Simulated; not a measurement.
Si₃P₄ in space group I-43d (No. 220; Si on 12a, P on 16c) at seven volumes, PBE in a plane-wave PAW code, atoms relaxed at each in a fixed cubic cell. One row is withheld.

```csv
V (Å³/atom),P (GPa)
17.179,6.11
17.746,3.76
18.312,1.87
18.878,0.00
19.445,-1.83
20.011,-3.56
20.577,?
```

Fit the shown pressures and predict the withheld one.

P = (3/2)B₀(x^(7/2) − x^(5/2))[1 + (3/4)(B′ − 4)(x − 1)] with x = (V₀/V)^(2/3). Least squares on the six rows gives V₀ = 18.858 Å³/atom, B₀ = 61.8 GPa, B′ = 1.31. The pressures do not fall quite smoothly at the compressed end, so this unusually low B′ is a parameter of the fit, not a reliable property of the solid. At V = 20.577, x = 0.9435 and P = -5.04 GPa. The run itself gave -5.10 GPa.

A made-up cell: these elements were put on the sites of a structure type; neither database checked (COD, Materials Project) lists it. Its standing as an ambient phase is unchecked. The cell was relaxed with PBE under the symmetry of its start; its stability against distortions is not shown here.

Potentials: the earlier of the program's two PAW sets.
